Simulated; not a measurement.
### Question
Band gap from PBEsol minus that from r²SCAN (eV), each on its own relaxed cell (plane waves, PAW; no spin–orbit coupling, no Hubbard U), over 23 phases of the class «crystals with elements from indium on»: what sign and size do you expect?

### Answer
Mean -0.44 eV, median -0.48 eV, mean absolute 0.44 eV; eight in ten lie between -0.60 and -0.25 eV, and 0 % are above zero.

Some cases that may be named, with their rank among the 23 from the lowest: Ta2O5, Cmmm (Ta on 4i, O on 4j, O on 4i, O on 2a) -0.53 eV (rank 5); ZnSnN2, R-3m (Zn on 3a, Sn on 3b, N on 6c) -0.51 eV (rank 8); BeSnN2, R-3m (Sn on 3b, Be on 3a, N on 6c) -0.49 eV (rank 11); CuI, P6_422 (Cu on 3c, I on 3d) -0.48 eV (rank 12); Si2W, P6_222 (Si on 6j, W on 3d) -0.12 eV (rank 22); InAs, zinc blende -0.08 eV (rank 23). The last two are small because a gap can't fall below zero: PBEsol leaves them with no gap or almost none, so the difference can't exceed r²SCAN's own small gap. It doesn't show that the functionals agree better there.

The phases are those computed here (of each formula those with measured values and the lowest at some level), not a balanced benchmark, and neither functional is the truth. Pairs that end in unlike spin orders or unlike minima (c/a over 6 % apart, 30 % for weakly bound crystals), magnets with 4f shells, solids of gases and phases set aside for tests are left out.

Typed or built starts, not in the databases checked: ZnSnN2, R-3m (Zn on 3a, Sn on 3b, N on 6c); CuI, P6_422 (Cu on 3c, I on 3d); BeSnN2, R-3m (Sn on 3b, Be on 3a, N on 6c). Not the usual ambient phase: CuI, P6_422 (Cu on 3c, I on 3d); Si2W, P6_222 (Si on 6j, W on 3d). Standing as an ambient phase not checked: Ta2O5, Cmmm (Ta on 4i, O on 4j, O on 4i, O on 2a). Began spin-polarised and lost the moments: CuI, P6_422 (Cu on 3c, I on 3d) with PBEsol; CuI, P6_422 (Cu on 3c, I on 3d) with r²SCAN. Unstable at this level: ZnSnN2, R-3m (Zn on 3a, Sn on 3b, N on 6c) with PBEsol. All cells were relaxed under the symmetry of their starts (and spin orders); stability against distortions was not tested throughout. Named crystals with no word on spin ran without spin polarisation. Scalar-relativistic: spin–orbit coupling is off unless named, which matters more the heavier the elements.

Potentials: the earlier of the program's two PAW sets. The files were generated under PBE; for other functionals the program regenerates the frozen cores, and for LDA and PBEsol the local potential too.

The program is a plane-wave DFT code.
